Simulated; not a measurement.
Input file for the program:

Input:
```yaml
crystal:
  lattice:
    - [4.8693184244, 0.0, 0.0]
    - [-2.4346592122, 4.2169534546, 0.0]
    - [0.0, 0.0, 3.4858809677]
  atoms:
    - { symbol: Y, position: [0.0, 0.0, 0.0] }
    - { symbol: Hg, position: [0.3333333333, 0.6666666667, 0.5] }
    - { symbol: Hg, position: [0.6666666667, 0.3333333333, 0.5] }
kpoints:
  mp_grid: { grid: [10, 10, 12] }
hamiltonian:
  xc: r2scan
  pseudopotentials: { kind: paw }
scf:
  occupations: { method: gaussian, width: 0.1 }
relax:
  f_tol: 0.01
  max_steps: 60
  cell: { stress_tol: 0.008 }
output: { eigenvalues: true }
```

Output (shortened):

```
Pseudopotential: Y, paw, valence charge 11
Pseudopotential: Hg, paw, valence charge 20
Functional definition: r2SCAN
Crystal: 3 atoms, lattice volume = 71.578 Å³
Basis set: ecut = 500 eV, 1807 PW (Γ), exchange–correlation on 144×144×108 points (64 copies of the dense FFT grid, shifted against one another)
Bands: 31, of which v1, the nominal top of the filled ones, is band 26 counted from 1 (25 counted from 0)
Symmetry: 24 space group operations
Space group: P6/mmm (ITA 191), of the structure as read, at distance tolerance 4.2e-5 Å
k-points: 98 of 1200
SCF iter   1: F=—  HF=-31516.867387 eV  |F-HF|=—  |Δ(HF+E_count)|=         —  Δρ=9.74e-3  dr2=1.59e-1  dr2_τ=2.01e-2  ethr=1.77e-3  ⟨swp⟩=5.5  Hψ=10831  notcnv=0
preconditioner: auto → Kerker (q_TF=auto, 2.578 Å⁻¹)
SCF iter   2: F=—  HF=-31516.878297 eV  |F-HF|=—  |Δ(HF+E_count)|=   1.09e-2  Δρ=5.54e-3  dr2=6.35e-2  dr2_τ=1.29e-3  ethr=3.12e-4  ⟨swp⟩=2.0  Hψ=4249  notcnv=0  defer=82
SCF iter   3: F=—  HF=-31516.866216 eV  |F-HF|=—  |Δ(HF+E_count)|=   1.21e-2  Δρ=1.23e-3  dr2=1.12e-3  dr2_τ=3.50e-4  ethr=1.25e-4  ⟨swp⟩=2.6  Hψ=4829  notcnv=0  defer=82
SCF iter   4: F=—  HF=-31516.866722 eV  |F-HF|=—  |Δ(HF+E_count)|=   5.06e-4  Δρ=4.39e-4  dr2=2.88e-4  dr2_τ=8.75e-6  ethr=2.21e-6  ⟨swp⟩=2.4  Hψ=4896  notcnv=0  defer=82
SCF iter   5: F=—  HF=-31516.866744 eV  |F-HF|=—  |Δ(HF+E_count)|=   2.20e-5  Δρ=1.32e-4  dr2=1.31e-5  dr2_τ=7.76e-7  ethr=5.65e-7  ⟨swp⟩=2.0  Hψ=4486  notcnv=0  defer=82
SCF iter   6: F=—  HF=-31516.866755 eV  |F-HF|=—  |Δ(HF+E_count)|=   1.10e-5  Δρ=4.21e-5  dr2=2.74e-6  dr2_τ=8.67e-8  ethr=2.58e-8  ⟨swp⟩=2.0  Hψ=4709  notcnv=0  defer=82
SCF iter   7: F=—  HF=-31516.866756 eV  |F-HF|=—  |Δ(HF+E_count)|=   5.77e-7  Δρ=1.43e-5  dr2=2.98e-7  dr2_τ=8.89e-9  ethr=5.38e-9  ⟨swp⟩=2.0  Hψ=4451  notcnv=0  defer=82
SCF iter   8: F=-31516.866756 eV  HF=-31516.866756 eV  |F-HF|=1.07e-9  |Δ(HF+E_count)|=   5.66e-8  Δρ=3.59e-6  dr2=1.68e-8  dr2_τ=4.22e-10  ethr=1.96e-10  ⟨swp⟩=8.4  Hψ=11795  notcnv=0
SCF 1 converged in 8 iterations: F = -31516.866756 eV  dr2 = 1.68e-8
relax step   1: F+E_penalty+E_count = -31516.86675559 eV  Δ(F+E_penalty+E_count) = +0.000e0 eV  max|allowed force component| = 6.785e-17 eV/Å  Δτ_max = 0.0000 Å  P = -0.077 GPa  Ω = 71.578 Å³  (8 SCF iters, dr2 threshold 1.00e-7 eV, accepted)
Crystal: 3 atoms, lattice volume = 71.586 Å³
Basis set: ecut = 500 eV, 1831 PW (Γ), exchange–correlation on 144×144×108 points (64 copies of the dense FFT grid, shifted against one another)
iter 1 solved again at ethr=2.40e-6 eV; its pass at ethr=3.10e-3 eV (dr2=1.22e-3 eV) is discarded
SCF iter   1: F=—  HF=-31516.863299 eV  |F-HF|=—  |Δ(HF+E_count)|=         —  Δρ=8.74e-4  dr2=1.20e-3  dr2_τ=4.24e-3  ethr=2.40e-6  ⟨swp⟩=2.0  Hψ=15561  notcnv=0
preconditioner: auto → Kerker (q_TF=auto, 2.578 Å⁻¹)
SCF iter   2: F=—  HF=-31516.867793 eV  |F-HF|=—  |Δ(HF+E_count)|=   4.49e-3  Δρ=4.75e-4  dr2=3.94e-4  dr2_τ=1.06e-5  ethr=2.35e-6  ⟨swp⟩=2.0  Hψ=4575  notcnv=0
SCF iter   3: F=—  HF=-31516.867772 eV  |F-HF|=—  |Δ(HF+E_count)|=   2.05e-5  Δρ=1.74e-4  dr2=5.85e-5  dr2_τ=1.89e-6  ethr=7.73e-7  ⟨swp⟩=2.0  Hψ=3229  notcnv=0
SCF iter   4: F=—  HF=-31516.867771 eV  |F-HF|=—  |Δ(HF+E_count)|=   1.23e-6  Δρ=6.41e-5  dr2=3.44e-6  dr2_τ=1.73e-7  ethr=1.15e-7  ⟨swp⟩=2.0  Hψ=3282  notcnv=0
SCF iter   5: F=—  HF=-31516.867773 eV  |F-HF|=—  |Δ(HF+E_count)|=   1.42e-6  Δρ=2.34e-5  dr2=5.11e-7  dr2_τ=2.88e-8  ethr=6.75e-9  ⟨swp⟩=2.0  Hψ=4561  notcnv=0
SCF iter   6: F=-31516.867773 eV  HF=-31516.867773 eV  |F-HF|=2.54e-8  |Δ(HF+E_count)|=   3.00e-7  Δρ=6.18e-6  dr2=3.27e-8  dr2_τ=1.40e-9  ethr=5.81e-10  ⟨swp⟩=5.1  Hψ=11648  notcnv=0
SCF 2 converged in 6 iterations: F = -31516.867773 eV  dr2 = 3.27e-8
relax step   2: F+E_penalty+E_count = -31516.86777297 eV  Δ(F+E_penalty+E_count) = -1.017e-3 eV  max|allowed force component| = 1.234e-17 eV/Å  Δτ_max = 0.0000 Å  P = +0.075 GPa  Ω = 71.586 Å³  energy of the carried Pulay correction = +2.368e-6 eV  (6 SCF …
Crystal: 3 atoms, lattice volume = 71.785 Å³
iter 1 solved again at ethr=9.78e-7 eV; its pass at ethr=3.10e-3 eV (dr2=4.99e-4 eV) is discarded
SCF iter   1: F=—  HF=-31516.866211 eV  |F-HF|=—  |Δ(HF+E_count)|=         —  Δρ=5.18e-4  dr2=5.22e-4  dr2_τ=1.28e-3  ethr=9.78e-7  ⟨swp⟩=2.0  Hψ=13303  notcnv=0
preconditioner: auto → Kerker (q_TF=auto, 2.577 Å⁻¹)
SCF iter   2: F=—  HF=-31516.867804 eV  |F-HF|=—  |Δ(HF+E_count)|=   1.59e-3  Δρ=2.85e-4  dr2=1.90e-4  dr2_τ=4.01e-6  ethr=9.78e-7  ⟨swp⟩=2.0  Hψ=4963  notcnv=0
SCF iter   3: F=—  HF=-31516.867776 eV  |F-HF|=—  |Δ(HF+E_count)|=   2.76e-5  Δρ=8.61e-5  dr2=1.50e-5  dr2_τ=1.70e-6  ethr=3.73e-7  ⟨swp⟩=2.0  Hψ=3248  notcnv=0
SCF iter   4: F=—  HF=-31516.867773 eV  |F-HF|=—  |Δ(HF+E_count)|=   3.72e-6  Δρ=3.17e-5  dr2=8.92e-7  dr2_τ=5.07e-8  ethr=2.95e-8  ⟨swp⟩=2.4  Hψ=4122  notcnv=0
SCF iter   5: F=-31516.867773 eV  HF=-31516.867773 eV  |F-HF|=4.83e-8  |Δ(HF+E_count)|=   2.44e-7  Δρ=8.38e-6  dr2=6.51e-8  dr2_τ=6.29e-9  ethr=1.38e-10  ⟨swp⟩=3.1  Hψ=12566  notcnv=0
SCF 3 converged in 5 iterations: F = -31516.867773 eV  dr2 = 6.51e-8
relax step   3: F+E_penalty+E_count = -31516.86777284 eV  Δ(F+E_penalty+E_count) = +1.210e-7 eV  max|allowed force component| = 1.110e-16 eV/Å  Δτ_max = 0.0000 Å  P = -0.071 GPa  Ω = 71.785 Å³  energy of the carried Pulay correction = -7.165e-5 eV  (5 SCF …
Crystal: 3 atoms, lattice volume = 71.705 Å³
iter 1 solved again at ethr=6.63e-8 eV; its pass at ethr=3.10e-3 eV (dr2=3.38e-5 eV) is discarded
SCF iter   1: F=—  HF=-31516.867682 eV  |F-HF|=—  |Δ(HF+E_count)|=         —  Δρ=1.49e-4  dr2=4.02e-5  dr2_τ=1.04e-4  ethr=6.63e-8  ⟨swp⟩=2.3  Hψ=13302  notcnv=0
preconditioner: auto → Kerker (q_TF=auto, 2.578 Å⁻¹)
SCF iter   2: F=—  HF=-31516.867826 eV  |F-HF|=—  |Δ(HF+E_count)|=   1.44e-4  Δρ=7.53e-5  dr2=1.36e-5  dr2_τ=3.27e-7  ethr=6.63e-8  ⟨swp⟩=2.0  Hψ=5006  notcnv=0
SCF iter   3: F=—  HF=-31516.867822 eV  |F-HF|=—  |Δ(HF+E_count)|=   3.99e-6  Δρ=2.23e-5  dr2=1.06e-6  dr2_τ=1.41e-7  ethr=2.66e-8  ⟨swp⟩=2.0  Hψ=3256  notcnv=0
SCF iter   4: F=—  HF=-31516.867822 eV  |F-HF|=—  |Δ(HF+E_count)|=  7.82e-10  Δρ=7.88e-6  dr2=4.71e-8  dr2_τ=3.23e-9  ethr=2.07e-9  ⟨swp⟩=2.3  Hψ=3978  notcnv=0
SCF iter   5: F=-31516.867822 eV  HF=-31516.867822 eV  |F-HF|=2.46e-9  |Δ(HF+E_count)|=   1.03e-8  Δρ=2.15e-6  dr2=3.12e-9  dr2_τ=2.20e-10  ethr=3.07e-11  ⟨swp⟩=4.0  Hψ=10078  notcnv=0
SCF 4 converged in 5 iterations: F = -31516.867822 eV  dr2 = 3.12e-9
relax step   4: F+E_penalty+E_count = -31516.86782172 eV  Δ(F+E_penalty+E_count) = -4.887e-5 eV  max|allowed force component| = 2.591e-16 eV/Å  Δτ_max = 0.0000 Å  P = +0.004 GPa  Ω = 71.705 Å³  energy of the carried Pulay correction = -4.130e-5 eV  (5 SCF …
Crystal: 3 atoms, lattice volume = 71.705 Å³
iter 1 solved again at ethr=6.59e-9 eV; its pass at ethr=3.10e-3 eV (dr2=3.36e-6 eV) is discarded
SCF iter   1: F=—  HF=-31516.867704 eV  |F-HF|=—  |Δ(HF+E_count)|=         —  Δρ=1.38e-4  dr2=2.86e-7  dr2_τ=4.60e-7  ethr=6.59e-9  ⟨swp⟩=4.2  Hψ=20735  notcnv=0
preconditioner: auto → Kerker (q_TF=auto, 2.578 Å⁻¹)
SCF iter   2: F=—  HF=-31516.867819 eV  |F-HF|=—  |Δ(HF+E_count)|=   1.16e-4  Δρ=7.00e-5  dr2=7.20e-8  dr2_τ=1.39e-6  ethr=5.62e-10  ⟨swp⟩=2.0  Hψ=4683  notcnv=0
SCF iter   3: F=—  HF=-31516.867874 eV  |F-HF|=—  |Δ(HF+E_count)|=   5.46e-5  Δρ=2.13e-6  dr2=1.43e-9  dr2_τ=4.69e-10  ethr=1.41e-10  ⟨swp⟩=2.0  Hψ=4787  notcnv=0
SCF iter   4: F=—  HF=-31516.867874 eV  |F-HF|=—  |Δ(HF+E_count)|=   2.89e-8  Δρ=8.82e-7  dr2=3.77e-10  dr2_τ=1.95e-11  ethr=2.80e-12  ⟨swp⟩=2.0  Hψ=4685  notcnv=0
SCF iter   5: F=—  HF=-31516.867874 eV  |F-HF|=—  |Δ(HF+E_count)|=   3.57e-9  Δρ=2.13e-7  dr2=2.49e-11  dr2_τ=2.51e-12  ethr=7.40e-13 (applied; sched 1.00e-12)  ⟨swp⟩=2.3  Hψ=4822  notcnv=0
SCF iter   6: F=—  HF=-31516.867874 eV  |F-HF|=—  |Δ(HF+E_count)|=  1.38e-10  Δρ=6.12e-8  dr2=2.45e-12  dr2_τ=1.57e-13  ethr=4.88e-14 (applied; sched 1.00e-12)  ⟨swp⟩=2.0  Hψ=4685  notcnv=0
SCF iter   7: F=-31516.867874 eV  HF=-31516.867874 eV  |F-HF|=1.09e-11  |Δ(HF+E_count)|=  1.82e-11  Δρ=1.60e-8  dr2=2.40e-13  dr2_τ=6.40e-15  ethr=1.00e-12  ⟨swp⟩=5.0  Hψ=10747  notcnv=0
SCF 5 converged in 7 iterations: F = -31516.867874 eV  dr2 = 2.40e-13
relax step   5: F+E_penalty+E_count = -31516.86787401 eV  Δ(F+E_penalty+E_count) = -5.229e-5 eV  max|allowed force component| = 3.331e-16 eV/Å  Δτ_max = 0.0000 Å  P = +0.005 GPa  Ω = 71.705 Å³  stress off target by 5.41e-3 GPa  SCF on the basis re-selected at …
basis re-selected at this cell: Δ(F+E_penalty+E_count) = -5.229e-5 eV, ΔP = +0.001 GPa vs the last step
the relaxation is at rest under the 24 symmetry operations that the run kept from its start: a minimum is not shown …
SCF converged after 7 iterations
Free energy (F): -31516.867874 eV
Harris-Foulkes:  -31516.867874 eV  (|F-HF|=1.09e-11)
Internal energy: -31516.858751 eV  (E = F + TS)
E sigma→0 (E₀):  -31516.863312 eV
Entropy (-TS):   -0.009123 eV (-3.041 meV/atom)
Fermi energy:    14.846053 eV
--- Per-component energies (eV) ---
  E_band       = -923.779543
  E_kinetic    = 1511.897463
  E_local      = -6055.940586  (includes V_loc(G=0)·N_el)
  E_nonlocal   = 191.387904
  E_hartree    = 2573.155231
  E_xc         = -587.264729
  E_vxc        = -806.413702  (∫ρ·V_xc dr)
  E_paw        = -22780.267592  (= ΣΔE_a)
  E_vpaw       = -963.902264  (= ΣTr[D̂ρ^β])
  E_aug_tail   = 0.000770  (compensation charges beyond the density's cutoff)
  E_vtau       = 52.880419  (kinetic-family band-sum trace: ∫τ·v_τ [+ j·A + Jᵃ·Aᵃ] dr)
  E_ewald      = -6369.375403
  E_core_change = -0.451809  (= ΣΔE_core)
  E_smearing   = -0.009123  (= −TS)
  E_closure    =  0.000000  (closes the sum)
  Σ components = -31516.867874   (vs F -31516.867874, Δ=0.00e0)
  [band-id]    e_kinetic+e_local+e_nonlocal+2·e_hartree+e_vxc+e_vpaw+e_augmentation_tail+e_vtau = -923.779533   (vs E_band -923.779543, Δ=9.50e-6)
--- Forces (eV/Å), atoms counted from 1 ---
  atom   1  Y      0.00000000     0.00000000     0.00000000
  atom   2  Hg     0.00000000     0.00000000     0.00000000
  atom   3  Hg     0.00000000     0.00000000     0.00000000
  max |Σ_I F_I| component: 3.70e-17 eV/Å
--- Stress (GPa, compression-positive) ---
        0.004483       0.000000       0.000000
        0.000000       0.004483       0.000000
        0.000000       0.000000       0.005409
  P = ⅓ Tr σ = 0.0048 GPa (0.048 kbar)
--- Band table (eV; the first three rows and the last of 98) ---
  k-point 0: bands = ["-103.1896", "-103.1826", "-51.0296", "-51.0296", "-50.9642", "-50.9489", "-50.9460", "-50.9460", "-30.2368", "-9.5533", "-9.5533", "-9.3627", "5.2399", "6.3242", "6.6399", "6.6399", "6.8147", "6.8147", "6.9468", "6.9468", "7.1317", …
  k-point 1: bands = ["-103.1896", "-103.1826", "-51.0296", "-51.0296", "-50.9646", "-50.9492", "-50.9460", "-50.9460", "-30.2349", "-9.5504", "-9.5504", "-9.3884", "5.2945", "6.4097", "6.6349", "6.6349", "6.7850", "6.7850", "6.9384", "6.9384", "7.1896", …
  k-point 2: bands = ["-103.1895", "-103.1826", "-51.0295", "-51.0295", "-50.9657", "-50.9503", "-50.9459", "-50.9459", "-30.2297", "-9.5425", "-9.5425", "-9.4580", "5.4295", "6.6017", "6.6017", "6.6840", "6.7269", "6.7269", "6.9149", "6.9149", "7.3511", …
  k-point 97: bands = ["-103.1864", "-103.1855", "-51.0369", "-50.9936", "-50.9814", "-50.9632", "-50.9612", "-50.9379", "-30.2079", "-9.7235", "-9.5231", "-9.5207", "5.8094", "6.1070", "6.2508", "6.2657", "6.7499", "6.8943", "7.6177", "7.7625", "7.7716", …
--- Relaxed structure (4 steps of the walk, 4 accepted, 1 SCFs on fresh bases) ---
  F+E_penalty+E_count = -31516.86787401 eV   max|allowed force component| = 3.331e-16 eV/Å   (the final SCF, on the basis selected at the relaxed cell)
  cell:  # Å, volume = 71.7049 Å³
    - [4.852903793823441, 0.0, 0.0]
    - [-2.4264518969117206, 4.20273796757298, 0.0]
    - [0.0, 0.0, 3.515723205107211]
  atoms:
    - { symbol: Y, position: [0.0, 0.0, 0.0] }
    - { symbol: Hg, position: [0.33333333333333326, 0.6666666666666665, 0.5] }
    - { symbol: Hg, position: [0.6666666666666665, 0.33333333333333326, 0.5] }
```

Cost: very roughly 60 core-seconds on shared cores.

The workflow started from a Materials Project entry (that database holds measured and hypothetical structures alike); the Crystallography Open Database files this formula in space group No. 191, but the cells were not matched. Its standing as an ambient phase is unchecked. The cell was relaxed with r²SCAN under the symmetry of its start; its stability against distortions is not shown here. No spin polarisation was allowed. Spin–orbit coupling is left out wherever it is not named.

Potentials: the later of the program's two PAW sets.

The program is a plane-wave DFT code.
